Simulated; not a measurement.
Q: Monolayer Cr₂CF₂ (M2XT2 MXene (fcc sites)-type, P-3m1 in the vacuum cell, 5 atoms) is relaxed with the unnamed program at the PBE level (PAW). What in-plane lattice and thickness result?

A: a = 3.039 Å; 4.42 Å between the outermost nuclei.

Band gap: 1.17 eV (indirect). Valence-band maximum: at M. Conduction-band minimum: close to Γ on the Γ–M line (about 8 % of the way, one step of the 24 × 24 k-mesh). Ionisation potential (Kohn–Sham): 6.24 eV. Electron affinity (Kohn–Sham): 5.07 eV. Hole effective mass, in the valley at M: 5.2 across the Γ–M line, 7.5 along it (mₑ). Magnetic order: antiferromagnetic, with the two Cr planes opposite and each plane ferromagnetic within itself. Net moment: 0.00 μB per atom.

The layer was typed in or built on a layer type; whether it exists free-standing was not checked. The cell was relaxed with PBE under the symmetry of its start, as lowered by the spin order; its stability against distortions is not shown here. The final state is antiferromagnetic, chosen from 4 collinear starts compared on coarse meshes (ties went to the first, and starts can fall back to one state), not a proven ground state. No Hubbard U is applied. Point labels and valley counts follow the cell and symmetry of the run, lower than the named group.

Potentials: the later of the program's two PAW sets.
